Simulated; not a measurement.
GaN (rock salt, Fm-3m) at seven volumes, the unnamed program at the PBE level (PAW), scaled uniformly. One row is withheld.

| V (Å³/atom) | P (GPa) |
|---|---|
| 8.844 | 24.61 |
| 9.135 | 14.99 |
| 9.427 | ? |
| 9.718 | 0.02 |
| 10.010 | -5.77 |
| 10.301 | -10.64 |
| 10.593 | -14.75 |

**Question.** Fit the shown pressures and predict the withheld one.

**Answer.** P = (3/2)B₀(x^(7/2) − x^(5/2))[1 + (3/4)(B′ − 4)(x − 1)] with x = (V₀/V)^(2/3). Least squares on the six rows gives V₀ = 9.719 Å³/atom, B₀ = 209 GPa, B′ = 4.66. At V = 9.427, x = 1.0205 and P = 6.85 GPa. The run itself gave 6.88 GPa.

This is a known high-pressure phase of the composition, computed here at zero pressure and temperature. The PBE relaxation kept the symmetry of its start; its stability against distortions is not shown here. The volume moved by -25 % from the start of the relaxation.

Potentials: the later of the program's two PAW sets.
